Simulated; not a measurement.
AlCo (rock salt, space group No. 225), a = 4.733 Å, b = 4.733 Å, c = 4.733 Å, α = 90.00°, β = 90.00°, γ = 90.00°; the cell used has 2 atoms.

This is the r²SCAN-relaxed structure.

Task: All from r²SCAN in a plane-wave PAW code, unless another level is named. Give the density of states at the Fermi level.

Result: 0.43 states/eV per atom (mean over ±0.08 eV).

Task: What about the formation energy from the elements (no fitted shifts)?

Result: 467 meV/atom.

Space group Fm-3m (rock salt). The start of the workflow was typed in or built on a structure type; neither database checked (COD, Materials Project) lists it. Whether it is the stable phase at ambient conditions was not checked. The cell was relaxed with r²SCAN under the symmetry of its start. At this level the phase is mechanically unstable. The workflow began spin-polarised and lost its moments. The cell computed holds one magnetic atom, so no antiferromagnetic order was within reach. Its formation energy is positive at this level, so the cell may be metastable or incomplete. The references are the lowest solids computed at this level, not always the standard phases.

Potentials: the earlier of the program's two PAW sets.
